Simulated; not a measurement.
Al3GaN4:
```
CELL_PARAMETERS angstrom
      3.13003     0.00000     0.00000
     -1.56502     2.71069     0.00000
      0.00000     0.00000    10.08187
ATOMIC_POSITIONS crystal
  Ga 0.33333 0.66667 0.00566
  N  0.33333 0.66667 0.20052
  Al 0.66667 0.33333 0.25788
  N  0.66667 0.33333 0.44644
  Al 0.33333 0.66667 0.50476
  N  0.33333 0.66667 0.69320
  Al 0.66667 0.33333 0.75127
  N  0.66667 0.33333 0.93981
```

PBEsol in a plane-wave PAW code gives a gap of 3.28 eV without spin–orbit coupling, maximum at Γ, minimum at Γ.

Q: What happens when spin–orbit coupling is switched on?

A: The gap decreases by 0.01 eV, to 3.27 eV; maximum at Γ, minimum at Γ.

Q: Give the electron effective mass with spin–orbit coupling.

A: 0.27 mₑ (isotropic).

Q: Give the hole effective mass with spin–orbit coupling.

A: 0.51, 0.51, 17 mₑ (principal values).

Space group P3m1. The start of the workflow was typed in or built on a structure type; neither database checked (COD, Materials Project) lists it. Whether it is the stable phase at ambient conditions was not checked. Symmetry was held in the PBEsol relaxation; whether a distortion lowers the energy is not shown.

Potentials: the earlier of the program's two PAW sets. The files were generated under PBE; for other functionals the program regenerates the frozen cores, and for LDA and PBEsol the local potential too.
